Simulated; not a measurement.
HfO2:
```cif
data_Hf4O8
_chemical_formula_sum 'Hf4 O8'
_space_group_name_H-M_alt 'Pca21'
_space_group_IT_number 29
_space_group_name_Hall 'P 2c -2ac'
_cell_length_a 5.22912
_cell_length_b 5.01785
_cell_length_c 5.04207
_cell_angle_alpha 90.000
_cell_angle_beta 90.000
_cell_angle_gamma 90.000
loop_
_atom_site_label
_atom_site_type_symbol
_atom_site_symmetry_multiplicity
_atom_site_Wyckoff_symbol
_atom_site_fract_x
_atom_site_fract_y
_atom_site_fract_z
_atom_site_occupancy
Hf1 Hf 4 a 0.03288 0.26756 0.24232 1
O1 O 4 a 0.36801 0.07175 0.37988 1
O2 O 4 a 0.23404 0.54033 0.49080 1
```

Relaxed at zero pressure with the unnamed program at the PBEsol level (PAW).

### Question
The volume is lowered by 6 % and shape and atoms relax at that volume. What pressure results, and how do the axes share the change?

### Answer
15.1 GPa; a -1.6 %, b -2.0 %, c -2.5 %; the energy rises by 30 meV/atom.

### Question
The gap sampled on the k-mesh is 4.36 eV before. And after?

### Answer
4.59 eV.

### Question
Give the new structure.

### Answer

Space group Pca2₁ (No. 29); a = 5.1439 Å, b = 4.9198 Å, c = 4.9141 Å, α = β = γ = 90.00°

```tsv
atom	site	symmetry	x	y	z
Hf	4a	1	0.0338	0.2698	0.2493
O	4a	1	0.3799	0.0853	0.3653
O	4a	1	0.2424	0.5482	0.4984
```

The phase is kept; no other phase was compared at this pressure.

Space group Pca2_1. The cell was relaxed with PBEsol under the symmetry of its start. The run is not spin-polarised. Spin–orbit coupling is left out wherever it is not named.

Potentials: the earlier of the program's two PAW sets. The files were generated under PBE; for other functionals the program regenerates the frozen cores, and for LDA and PBEsol the local potential too.
